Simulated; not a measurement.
Starting cell, hypothetical Pt (diamond):

```
Pt
1.0
    0.00000     5.68825     5.68825
    2.84413     2.84413     5.68825
    2.84413     2.84413     0.00000
Pt
4
Direct
  0.00000   0.25000   0.25000
  0.50000   0.25000   0.25000
  0.00000   0.00000   0.00000
  0.50000   0.00000   0.00000
```

A phonon eigenvector at X = (0.5, 0.5, 0.0) is frozen into this cell: atom i moves by Q times the vector below, so Q is the largest atomic displacement, in Å. The cell is held. It is one choice among 2 degenerate patterns. (q is in reciprocal vectors of the primitive cell; the cell shown is doubled to hold the pattern.)

```json
[
 {"atom": "Pt1", "x": "-1.000", "y": "0.000", "z": "0.000"},
 {"atom": "Pt2", "x": "1.000", "y": "0.000", "z": "0.000"},
 {"atom": "Pt3", "x": "0.000", "y": "-1.000", "z": "0.000"},
 {"atom": "Pt4", "x": "0.000", "y": "1.000", "z": "0.000"}
]
```

These are PBEsol (plane waves to 420 eV, PAW, scalar-relativistic) values and carry that method's errors. k mesh 14×14×14 (Γ-centred), Fermi-Dirac smearing 0.05 eV. The energy includes the smearing's −TS. With partly filled bands, energies and forces of such displacements shift with the k mesh and the smearing. Pt is run without spin polarisation. Pt was placed on the diamond prototype; in this space group it isn't among the measured cells at hand, so it is a hypothetical phase, unless it forms under other conditions; the measured ambient cells at hand have space group No. 225. Pt was relaxed with its symmetry unable to fall. Spin-orbit coupling is left out, though Pt is heavy. The zero of ΔE is the undisplaced structure.

Successive frames, forces in eV/Å:

| frame | ΔE (meV/cell) | F on Pt1 | F on Pt2 | F on Pt3 | F on Pt4 |
|---|---|---|---|---|---|
| Q = 0.550 Å | -380 | (-0.132, 0.000, 0.000) | (0.132, 0.000, 0.000) | (0.000, -0.132, 0.000) | (0.000, 0.132, 0.000) |
| Q = 0.440 Å | -297 | (-0.238, 0.000, 0.000) | (0.238, 0.000, 0.000) | (0.000, -0.238, 0.000) | (0.000, 0.238, 0.000) |
| Q = 0.330 Å | -183 | (-0.263, 0.000, 0.000) | (0.263, 0.000, 0.000) | (0.000, -0.263, 0.000) | (0.000, 0.263, 0.000) |

Question: What are the energy and the forces in the next frame, Q = 0.220 Å?

Answer: ΔE (meV/cell) = -80.

| atom | Fx | Fy | Fz |
|---|---|---|---|
| Pt1 | -0.194 | 0.000 | 0.000 |
| Pt2 | 0.194 | 0.000 | 0.000 |
| Pt3 | 0.000 | -0.194 | 0.000 |
| Pt4 | 0.000 | 0.194 | 0.000 |

(A displaced cell: forces are minus the slopes of the energy, force constants its curvatures, and phonons follow from these.)
